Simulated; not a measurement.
**WC-type AcP**

Computed with an electronic-structure code (plane waves, PAW, 600 eV cutoff): r²SCAN, scalar-relativistic, no spin polarisation, Γ-centred 10×10×10 mesh, 0.05 eV Gaussian smearing. The datasets are the program's generated set soft_2.

```
CELL_PARAMETERS angstrom
4.28382 0.00000 0.00000
-2.14191 3.70990 0.00000
0.00000 0.00000 3.92334
ATOMIC_POSITIONS crystal
Ac 0.00000 0.00000 0.00000
P 0.66667 0.33333 0.50000
```

The start was a prototype's sites filled with these elements, not a measured cell.

| Item | Value |
| --- | --- |
| Space group | P-6m2 (No. 187) |
| Volume | 31.18 Å³/atom |
| Band gap | 0.05 eV (close to the smearing width) |
| Smallest direct gap | 0.05 eV |
| Bader charges | Ac 1.82; P -1.82 e |
| Bulk modulus (Birch–Murnaghan) | 62 GPa |
| Pressure derivative B0′ | 3.8 |

Estimate the formation energy from the elements (0 K, uncorrected) at this level of theory (r²SCAN).

-1.48 eV/atom.

Estimate the f electrons (orthogonalised atomic orbitals) at this level of theory (r²SCAN).

Ac 0.47.

Formal charges Ac³⁺, P³⁻ balance and leave closed shells on every ion, so a gap is expected, but the run's is only 0.05 eV, under the smearing width; semilocal functionals make gaps too small.

Bader charges against formal ones: Ac +1.82 (+3), P −1.82 (−3). The cations give up 61 % of the formal charge; Bader charges stay under formal ones because the anions' density reaches into the cations' basins, the more so the higher the formal charge and the softer the anion.

Scalar-relativistic only: spin–orbit splittings of the heavy atoms' levels are missing.

Wall time of the runs with 2 atoms in the input, where recorded: r2SCAN fixed-volume relaxation (5 runs), 1.8 to 2.1 min each; r2SCAN single point, 1.9 min. They ran on 2 threads of Arm Neoverse N1. Launch command: `dft run input.yaml --threads 2 --pin off --max-ram 3072MiB --backend cpu --events-out ev --progress --plain --runs-dir out`. Each time covers all that its run computed. The hosts were shared with other jobs. The program was a development build.
